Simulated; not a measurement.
In plane-wave PAW r²SCAN, ZrO2 in the orthorhombic phase (Pca2_1; Zr on 4a, O on 4a, O on 4a) relaxes to a = 5.287 Å, b = 5.073 Å, c = 5.098 Å. O on 4a has 3 nearest neighbours from 2.04 Å (trigonal planar). Against the elements it lies at -357 kJ/mol-atom, with no fitted shifts.

The Kohn–Sham gap is 4.40 eV (indirect). HSE06 on the same cell gives 5.50 eV. Gap from r²SCAN with spin–orbit coupling: 4.38 eV. The electron mass is 1.2, 2.3, 3.7 mₑ (principal values). The hole mass is 1.0, 2.0, 13 mₑ (principal values).

Bader charges are Zr +2.69, O -1.35 to -1.34 e.

The r²SCAN relaxation kept the symmetry of its start. The run is not spin-polarised. The references are the lowest solids computed at this level, not always the standard phases (solids in place of the gases). Spin–orbit coupling is left out wherever it is not named.

Potentials: the later of the program's two PAW sets.
